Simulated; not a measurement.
The relaxed structure here is a generated cell of InSb: the first start was made by placing the elements on the sites of a structure type, and the end was not matched to a known phase here, so it may be hypothetical. Known forms of InSb include space group No. 216.

One stationary structure of InSb. Computed with PBE (plane waves to 420 eV, PAW, scalar-relativistic).

```cif
data_In6Sb6
_chemical_formula_sum 'In6 Sb6'
_space_group_name_H-M_alt 'P 1'
_space_group_IT_number 1
_cell_length_a 4.68671
_cell_length_b 4.68671
_cell_length_c 23.02784
_cell_angle_alpha 90.000
_cell_angle_beta 90.000
_cell_angle_gamma 120.000
loop_
_space_group_symop_operation_xyz
  'x, y, z'
loop_
_atom_site_label
_atom_site_type_symbol
_atom_site_fract_x
_atom_site_fract_y
_atom_site_fract_z
_atom_site_occupancy
In1 In 0.00000 0.00000 0.99989 1
In2 In 0.00000 0.00000 0.49989 1
In3 In 0.66667 0.33333 0.83279 1
In4 In 0.33333 0.66667 0.33279 1
In5 In 0.66667 0.33333 0.16648 1
In6 In 0.33333 0.66667 0.66648 1
Sb1 Sb 0.00000 0.00000 0.87454 1
Sb2 Sb 0.00000 0.00000 0.37454 1
Sb3 Sb 0.66667 0.33333 0.70817 1
Sb4 Sb 0.33333 0.66667 0.20817 1
Sb5 Sb 0.66667 0.33333 0.04183 1
Sb6 Sb 0.33333 0.66667 0.54183 1
```

Problem. Determine the symmetry and give the standard cell with its independent sites.

Solution. Space group P6₃mc (No. 186); a = b = 4.6867 Å, c = 23.0278 Å, α = β = 90.00°, γ = 120.00°

```
atom  site  symmetry       x       y       z
----  ----  --------  ------  ------  ------
In      2a       3m.  0.0000  0.0000  0.4999
In      2b       3m.  0.3333  0.6667  0.3328
In      2b       3m.  0.6667  0.3333  0.1665
Sb      2a       3m.  0.0000  0.0000  0.3745
Sb      2b       3m.  0.3333  0.6667  0.2082
Sb      2b       3m.  0.6667  0.3333  0.0418
```

This is the AFLOW prototype AB_hP12_186_a2b_a2b (B6, as in SiC).

Problem. Give the shortest distances between elements (the closest pairs, up to four, under 3.6 Å).

Solution. In–Sb 2.87 Å.

Volume per atom: 36.50 Å³

No spin polarisation in the result.

The run could not lose the symmetry of its start, so the end can be a saddle point.
